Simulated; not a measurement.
A decomposition energy, worked out: Be2SbP3

Method: DFT PBE, scalar-relativistic, plane waves, PAW. Settings: cutoff 420 eV, Γ-centred meshes spaced at most about 0.3 Å⁻¹, and about 0.25 Å⁻¹ or finer for metals (2π included), Gaussian smearing. No spin polarisation.

Formation energies are uncorrected and refer to the elements' standard structures at the same level. The references include black phosphorus.

Temperature and zero-point effects are left out. These runs have no spin–orbit coupling, which can matter for Sb. The reference form of P is held partly by dispersion forces, which this level lacks.

A trial structure of Be2SbP3 (reached from: a relaxed cell, shaken at random and relaxed again; relaxed: space group P1 (No. 1), a = 3.622 Å, b = 5.448 Å, c = 6.064 Å, α = 75.2°, β = 77.9°, γ = 71.4°) has a formation energy of 0.075 eV/atom. It holds P–P units of three or more atoms (shortest 2.22 Å). At its composition the lowest mixture among the elements and 3 reference phases computed alike (others may be missing) consists of these:

| phase | source | ΔE_f (eV/atom) |
| --- | --- | --- |
| Sb (solid) | element | -0.002 |
| Be3P2 (Ia-3) | Materials Project | -0.251 |
| BeP2 (C2/c) | Materials Project | -0.350 |

The lowest database cell of Sb (-0.002) lies slightly below the reference, hence the non-zero entry.

Problem. Write the balanced decomposition and find its energy per atom, per formula unit and per mole of formula units.

Solution. Balancing Be, Sb and P gives 4 Be2SbP3 → 4 Sb + Be3P2 + 5 BeP2. The left side holds 24 atoms, and the products take 4/24 (Sb), 5/24 (Be3P2) and 15/24 (BeP2) of them. The mixture therefore lies at 4/24 × (-0.002) + 5/24 × (-0.251) + 15/24 × (-0.350) = -0.271 eV/atom. The reaction energy is -0.271 − (0.075) = -0.346 eV/atom. Times 6 atoms that is -2.076 eV per Be2SbP3, and times 96.485 it is -200 kJ per mole of Be2SbP3. Decomposition is downhill, so the trial structure is unstable against this mixture.
